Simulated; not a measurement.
A plane-wave DFT run (scalar-relativistic PAW potentials unless the input names others): input and command.

```yaml
crystal:
  lattice:
    - [4.2474346367, 0.0, 0.0]
    - [-2.1237173183, 3.6783862963, 0.0]
    - [0.0, 0.0, 5.6101425735]
  atoms:
    - { symbol: Si, position: [0.6666666667, 0.3333333333, 0.8746386442] }
    - { symbol: Si, position: [0.3333333333, 0.6666666667, 0.3746386442] }
    - { symbol: Ge, position: [0.6666666667, 0.3333333333, 0.5003603558] }
    - { symbol: Ge, position: [0.3333333333, 0.6666666667, 0.0003603558] }
basis:
  ecutwfc: 420
  ecutrho_ratio: 2
kpoints:
  mp_grid: { grid: [12, 12, 6] }
hamiltonian:
  xc: pbe
scf:
  occupations: { method: gaussian, width: 0.03 }
  max_iter: 100
output:
  forces: true
  eigenvalues: true
  stress: true
```

```bash
dft run input.yaml --threads 1 --pin off --max-ram 2560MiB --backend cpu --events-out ev --progress --plain --runs-dir out
```

Abridged log:
```
Pseudopotentials: kind: paw
Pseudopotential: Si, paw, valence charge 4, recommended cutoff 420 eV (normal)
Pseudopotential: Ge, paw, valence charge 14, recommended cutoff 420 eV (normal)
Functional definition: PBE
Crystal: 4 atoms, lattice volume = 87.651 Å³
Basis set: ecut = 420 eV, 1705 PW (Γ), exchange–correlation on 60×60×64 points (8 copies of the dense FFT grid, shifted against one another)
Bands: 22, of which v1, the nominal top of the filled ones, is band 18 counted from 1 (17 counted from 0)
Symmetry: 12 space group operations
Space group: P63mc (ITA 186), of the structure as read, at distance tolerance 4.4e-5 Å
k-points: 76 of 864 (time reversal used)
Initial density: superposition of atomic densities (neutral atoms: chi_scale 0, normalization atom), corrected by the library's trained network
Initial wavefunctions: pseudopotential atomic-orbital guess
Functional: x = pbe(κ = 0.804, μ = 0.21951497), c = pbe(β = 0.06672455)
SCF iter   1: F=—  HF=-9859.417738 eV  |F-HF|=—  |Δ(HF+E_count)|=         —  Δρ=2.25e-3  dr2=5.40e-3  ethr=1.77e-3  ⟨swp⟩=6.2  Hψ=8277  notcnv=0
SCF iter   2: F=—  HF=-9859.416331 eV  |F-HF|=—  |Δ(HF+E_count)|=   1.41e-3  Δρ=1.15e-3  dr2=5.62e-4  ethr=1.50e-5  ⟨swp⟩=2.0  Hψ=3951  notcnv=0  defer=1
SCF iter   3: F=—  HF=-9859.416285 eV  |F-HF|=—  |Δ(HF+E_count)|=   4.66e-5  Δρ=6.35e-4  dr2=3.11e-4  ethr=1.56e-6  ⟨swp⟩=2.0  Hψ=3201  notcnv=0  defer=1
SCF iter   4: F=—  HF=-9859.416000 eV  |F-HF|=—  |Δ(HF+E_count)|=   2.84e-4  Δρ=2.24e-4  dr2=4.10e-5  ethr=8.65e-7  ⟨swp⟩=2.0  Hψ=3027  notcnv=0  defer=1
SCF iter   5: F=—  HF=-9859.415843 eV  |F-HF|=—  |Δ(HF+E_count)|=   1.57e-4  Δρ=5.43e-5  dr2=2.13e-6  ethr=1.14e-7  ⟨swp⟩=2.0  Hψ=3041  notcnv=0  defer=1
SCF iter   6: F=-9859.415842 eV  HF=-9859.415842 eV  |F-HF|=6.76e-9  |Δ(HF+E_count)|=   1.14e-6  Δρ=7.18e-6  dr2=5.11e-8  ethr=2.78e-10  ⟨swp⟩=3.1  Hψ=7094  notcnv=0
SCF 1 converged in 6 iterations: F = -9859.415842 eV  dr2 = 5.11e-8
SCF converged after 6 iterations
Free energy (F): -9859.415842 eV
Harris-Foulkes:  -9859.415842 eV  (|F-HF|=6.76e-9)
Internal energy: -9859.414971 eV  (E = F + TS)
E sigma→0 (E₀):  -9859.415407 eV
Entropy (-TS):   -0.000871 eV (-0.218 meV/atom)
Fermi energy:    7.021578 eV
--- Forces (eV/Å), atoms counted from 1 ---
  atom   1  Si     0.00000000     0.00000000     4.17447605
  atom   2  Si     0.00000000     0.00000000     4.17447605
  atom   3  Ge     0.00000000     0.00000000    -4.17450263
  atom   4  Ge     0.00000000     0.00000000    -4.17450263
--- Stress (GPa, compression-positive) ---
       -9.917354       0.000000       0.000000
        0.000000      -9.917354       0.000000
        0.000000       0.000000      44.511854
  P = ⅓ Tr σ = 8.2257 GPa (82.257 kbar)
```

Find the fault.

The fault is a density cutoff too low for products of the waves, which reach up to 4 times the waves' cutoff (basis.ecutrho_ratio: not typed → 2, the first being the value of the sound run). Setting it back cures it. The log, from which this was withheld above, says: «Warning: basis.ecutrho_ratio = 2 (ecutrho = 840 eV) is below the records' recommended 1680 eV» «settings of this run that can trade accuracy for cost: basis.ecutrho_ratio < 4. Do not mix this run's numbers with those of runs without the same settings; the input reference describes each key» The run converged all the same, with an energy at zero smearing 14.37 meV/atom below the reference's, pressure 8.23 GPa, largest force 4.175 eV/Å, no gap on the mesh, so convergence alone doesn't show that an input is right. A reference run from the same start on usual settings converged with pressure 7.62 GPa, largest force 4.174 eV/Å, no gap on the mesh.

It took 3.4 s on 1 thread of AMD EPYC 9R45 96-Core Processor (Zen 5), on a shared host, peak memory 0.41 GiB.